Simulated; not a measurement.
Ca (bcc (W type)) was relaxed and computed twice (plane waves, PAW), once with LDA and once with r²SCAN.

```
                                                         run 1                                    run 2
--------------------  ----------------------------------------  ---------------------------------------
cell                  a = b = c = 4.2170 Å, α = β = γ = 90.00°  a = b = c = 4.425 Å, α = β = γ = 90.00°
B₀ by P(V) fit (GPa)                                      18.8                                     17.6
```

Which run used which functional?

Run 1 is LDA, run 2 is r²SCAN.

Not the usual ambient phase: Ca, bcc (W type). All cells were relaxed under the symmetry of their starts (and spin orders); stability against distortions was not tested throughout.

Potentials: the later of the program's two PAW sets.

The program is a plane-wave DFT code.
